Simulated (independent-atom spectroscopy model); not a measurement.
# Pr₂ScSi₂: electron backscattering and penetration

Material: Pr₂ScSi₂, density 5.151 g/cm³ (from a DFT-relaxed cell). Monte Carlo simulation with 6000 electron tracks, free-atom Dirac elastic cross sections and the Joy-Luo stopping power; no straggling, secondaries or channelling.

Input settings:

```yaml
task: "sem"
elements: ["Pr", "Sc", "Si"]
counts: [2, 1, 2]
density: 5.151   # g/cm^3
beam_energy: [2, 15, 25]   # keV
tilt: 0   # deg
```

Beam tilt 0° from the normal.

```tsv
beam (keV)	backscatter coefficient	mean exit energy / beam energy	depth holding 99 % of tracks (nm)	median deposition depth (nm)	radius holding 90 % of exits (nm)
2	0.35	0.71	57	17	25
15	0.38	0.72	1100	340	600
25	0.39	0.72	2600	780	1400
```

Run: 1.6 s of CPU time on 1 thread of Intel(R) Xeon(R) Processor @ 2.60GHz (shared host), peak memory 0.87 GiB.
